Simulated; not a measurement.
Input:

B (bcc (W type), Im-3m), a = b = c = 2.297 Å, α = β = γ = 90.00°; the cell used has 1 atom.

This is the PBEsol-relaxed structure.

Problem. All from DFT-PBEsol with PAW potentials, unless another level is named. Give the electronic character.

Solution. metallic (no gap).

Problem. What about the density of states at the Fermi level?

Solution. 0.20 states/eV per atom (mean over ±0.08 eV).

A made-up cell: these elements were put on the sites of a structure type; neither database checked (COD, Materials Project) lists it. It is not the phase usual at ambient conditions (space group No. 166). The cell was relaxed with PBEsol under the symmetry of its start. At this level the phase is mechanically unstable.

Potentials: the earlier of the program's two PAW sets. The files were generated under PBE; for other functionals the program regenerates the frozen cores, and for LDA and PBEsol the local potential too.
